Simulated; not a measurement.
**Energy ranking of ZnInP structures**

Theory: DFT PBE, scalar-relativistic, plane waves, PAW. All cells share a 420 eV cutoff and Γ-centred k meshes spaced at most about 0.3 Å⁻¹ (about 0.25 or finer for metals, 2π included). No spin polarisation.

Formation energies are uncorrected and refer to the elements' standard structures at the same level. The references include black phosphorus.

Temperature and zero-point effects are left out. Larger cells and other orderings weren't all tried, so the list isn't exhaustive. For metals, differences of a few meV/atom aren't resolved. No dispersion correction is applied, so the spacing and binding between layers, chains or molecules are poorly described (P4/nmm), and this can change margins and order among such cells. The reference form of P is held partly by dispersion forces, which this level lacks.

Invented guesses were relaxed alike, and ends that match in structure were merged. ΔE counts from the first row. Coordination counts P atoms around In and Zn (those within 1.25 times the shortest such distance or 1.15 times the sum of covalent radii; a plus sign parts nearer from farther groups; the shortest distance is added where it is long for a bond; a slash parts the counts of unlike sites). The ends were matched against large subsets of the Crystallography Open Database and the Materials Project, so a missing match doesn't prove that a structure is unreported.

```tsv
#	reached from	type and space group	atoms	Å³/atom	coordination	ΔE (meV/atom)	gap on mesh (eV)	in databases
1	NdTiGe type (P4/nmm)	P4/nmm (No. 129)	6	21.6	Zn 4, In 4 from 3.1 Å	0	0.00	no match
2	DyCuSi type (P-6m2)	P-6m2 (No. 187)	3	22.9	Zn 3, In 6 from 3.4 Å	3	0.00	no match
3	KHS type (R3m)	R3m (No. 160)	3	19.7	Zn 1+3, In 4	123	0.00	no match
4	LuSiAu type (P-6m2)	P-6m2 (No. 187)	6	21.1	Zn 6/6 from 4.1 Å, In 3	131	0.00	no match
5	LuCoC type (P4/mmm)	P4/mmm (No. 123)	3	24.0	Zn 2, In 4	257	0.00	no match
6	random cell	P-6m2 (No. 187)	3	32.4	Zn 6 from 3.7 Å, In 2	803	0.00	no match
```

The first two are tied within the noise. The first: Space group P4/nmm (No. 129), tetragonal, a = 3.894 Å, c = 8.560 Å. Zn is surrounded by 4 P at 2.49 Å and 4 Zn at 2.75 Å; In has 4 P at 3.13 Å; P is surrounded by 4 Zn at 2.49 Å and 4 In at 3.13 Å. Its energy over the elements is −0.03 eV/atom. Whether it is stable depends on the other phases of the system, which aren't compared here. An observed structure of this formula, if there is one, may be missing.

```
Zn In P
1.0
     3.89398    0.00000    0.00000
     0.00000    3.89398    0.00000
     0.00000    0.00000    8.55956
Zn In P
2 2 2
Direct
  0.00000 0.00000 0.00000
  0.50000 0.50000 0.00000
  0.50000 0.00000 0.64412
  0.00000 0.50000 0.35588
  0.50000 0.00000 0.18190
  0.00000 0.50000 0.81810
```

The second: Space group P-6m2 (No. 187), hexagonal, a = 4.038 Å, c = 4.860 Å. Around Zn lie 3 P at 2.33 Å and 6 In at 3.37 Å; around In lie 6 P at 3.37 Å and 6 Zn at 3.37 Å; around P lie 3 Zn at 2.33 Å and 6 In at 3.37 Å. Counting P atoms around In and Zn, the first has Zn 4, In 4 from 3.1 Å and the second has Zn 3, In 6 from 3.4 Å. Shaken at random and relaxed again, row 2 came back. Shaken at random and relaxed again, row 3 falls into row 2, 120 meV/atom lower, so it is a saddle point or a shallow minimum. Cells without such a test can be saddle points.
